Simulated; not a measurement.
Ag2O:
```
Ag2O
1.0
    4.75658     0.00000     0.00000
    0.00000     4.75658     0.00000
    0.00000     0.00000     4.75658
Ag O
4 2
Direct
  0.75000   0.75000   0.75000
  0.75000   0.25000   0.25000
  0.25000   0.25000   0.75000
  0.25000   0.75000   0.25000
  0.00000   0.00000   0.00000
  0.50000   0.50000   0.50000
```

Tensor components refer to the Cartesian frame of this cell.

Problem. Give the high-frequency dielectric tensor and the Born effective charge tensors of the independent atoms from DFPT, plane-wave PAW r²SCAN.

Solution. 
ε∞:
```
6.33  0.00  0.00
0.00  6.33  0.00
0.00  0.00  6.33
```
Z* of atom 1 (Ag), rows: field, columns: displacement, in e:
```
0.81  0.59  0.59
0.59  0.81  0.59
0.59  0.59  0.81
```
Z* of atom 5 (O), rows: field, columns: displacement, in e:
```
-1.63   0.00   0.00
 0.00  -1.63   0.00
 0.00   0.00  -1.63
```

Static charges for comparison (Bader): Ag1 +0.51, O5 -1.02 e. Born charges measure polarisation by displacement and can exceed these by far.

Space group Pn-3m. The r²SCAN relaxation kept the symmetry of its start. No spin polarisation was allowed. Spin–orbit coupling is left out wherever it is not named.

Potentials: the later of the program's two PAW sets.
